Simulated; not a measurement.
**Polymorphs of Ni2Pt**

These are results of DFT PBE, scalar-relativistic, plane waves, PAW, not measurements. All cells share a 420 eV cutoff and Γ-centred k meshes spaced at most about 0.3 Å⁻¹ (about 0.25 or finer for metals, 2π included). Spin is collinear.

The zero of energy is the elements' standard structures at the same level; no fitted shifts are applied.

These are static total energies at zero pressure. The comparison covers the computed candidates alone. The k mesh leaves some 4 meV/atom of noise in the energy of each metallic cell. Spin–orbit coupling, which can matter for Pt, is left out. Another magnetic order may lie lower.

Invented guesses were relaxed alike, and ends that match in structure, energy and magnetic state were merged. ΔE counts from the first row. Coordination counts all near atoms (those within 1.25 times the shortest distance at each site; a plus sign parts nearer from farther groups). The ends were matched against large subsets of the Crystallography Open Database and the Materials Project, so a missing match doesn't prove that a structure is unreported.

```
#                    reached from       type and space group  atoms  Å³/atom   coordination  ΔE (meV/atom)  gap on mesh (eV)           moments  in databases                                                checks
1  Ni and Pt ordered on fcc sites            P-3m1 (No. 164)      3     12.8   Ni 12, Pt 12              0              0.00  parallel, 0.8 μB      no match  no imaginary mode at Γ (other wave vectors untested)
2  Ni and Pt ordered on hcp sites         P6_3/mmc (No. 194)      6     12.9   Ni 12, Pt 12             37              0.00  parallel, 0.8 μB      no match                                                     -
3  Ni and Pt ordered on hcp sites            P-6m2 (No. 187)      6     12.9   Ni 12, Pt 12             40              0.00  parallel, 0.8 μB      no match                                                     -
4  Ni and Pt ordered on hcp sites            P-3m1 (No. 164)      6     12.9  Ni 12, Pt 9+3             72              0.00  parallel, 0.8 μB      no match                                                     -
5           fluorite type (Fm-3m)  fluorite, Fm-3m (No. 225)      3     15.5   Ni 4+6, Pt 8            427              0.00  parallel, 0.8 μB      no match                                                     -
```

The lowest: Space group P-3m1 (No. 164), trigonal, a = 2.665 Å, c = 6.261 Å. Ni is surrounded by 3 Ni at 2.45 Å, 3 Pt at 2.66 Å and 6 Ni at 2.67 Å; Pt has 6 Ni at 2.66 Å and 6 Pt at 2.67 Å. Its energy over the elements is 0.00 eV/atom. The formation energy is too near zero to say whether this cell lies below the elements. An observed structure of this formula, if there is one, may be missing.

```cif
data_structure
_symmetry_space_group_name_H-M 'P 1'
_symmetry_Int_Tables_number 1
_cell_length_a 2.6654
_cell_length_b 2.6654
_cell_length_c 6.2612
_cell_angle_alpha 90.000
_cell_angle_beta 90.000
_cell_angle_gamma 120.000
_cell_volume 38.52
loop_
_atom_site_label
_atom_site_type_symbol
_atom_site_fract_x
_atom_site_fract_y
_atom_site_fract_z
_atom_site_occupancy
Ni1 Ni 0.33333 0.66667 0.65259 1
Ni2 Ni 0.66667 0.33333 0.34741 1
Pt1 Pt 0.00000 0.00000 0.00000 1
```

The second: Space group P6_3/mmc (No. 194), hexagonal, a = 2.670 Å, c = 12.522 Å. Around Ni lie 3 Ni at 2.45 Å, 3 Pt at 2.67 Å and 6 Ni at 2.67 Å; Pt has 6 Ni at 2.67 Å and 6 Pt at 2.67 Å. Counting all near atoms, the first and the second both have Ni 12, Pt 12. Shaken at random and relaxed again, row 1 came back. Cells without such a test can be saddle points. Some types were kept out of the candidates beforehand, so the set may lack a known form.
